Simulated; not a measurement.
Consider the following.

Zn4Te3S:
```xyz
8
Lattice="4.1778 0.0000 0.0000 0.0000 4.1778 0.0000 0.0000 0.0000 11.7071" Properties=species:S:1:pos:R:3 pbc="T T T"
Zn     2.0889     0.0000    10.5192
S      0.0000     0.0000     0.0000
Zn     0.0000     2.0889     1.1879
Te     2.0889     2.0889     2.7434
Zn     2.0889     0.0000     4.2943
Te     0.0000     0.0000     5.8535
Zn     0.0000     2.0889     7.4128
Te     2.0889     2.0889     8.9637
```

This is the PBEsol-relaxed structure. x, y and z are the axes in which the lattice vectors are written.

Problem. All from the unnamed program at the PBEsol level (PAW), unless another level is named. Give the formation energy from the elements (no fitted shifts).

Solution. -0.47 eV/atom.

Problem. Give the hole effective mass, band 1 of 2 at the edge.

Solution. 3.6 along x, 0.58 along z (mₑ).

Problem. And the valence-band maximum?

Solution. at Γ.

Space group P-4m2. The start of the workflow was typed in or built on a structure type; neither database checked (COD, Materials Project) lists it. Whether it is the stable phase at ambient conditions was not checked. Symmetry was held in the PBEsol relaxation; its stability against distortions is not shown here. The references are the lowest solids computed at this level, not always the standard phases. Scalar-relativistic: spin–orbit coupling is off unless named, which matters more the heavier the elements.

Potentials: the earlier of the program's two PAW sets. The files were generated under PBE; for other functionals the program regenerates the frozen cores, and for LDA and PBEsol the local potential too.

Edges and masses are those of Kohn–Sham bands, whose gap is no quasiparticle gap.
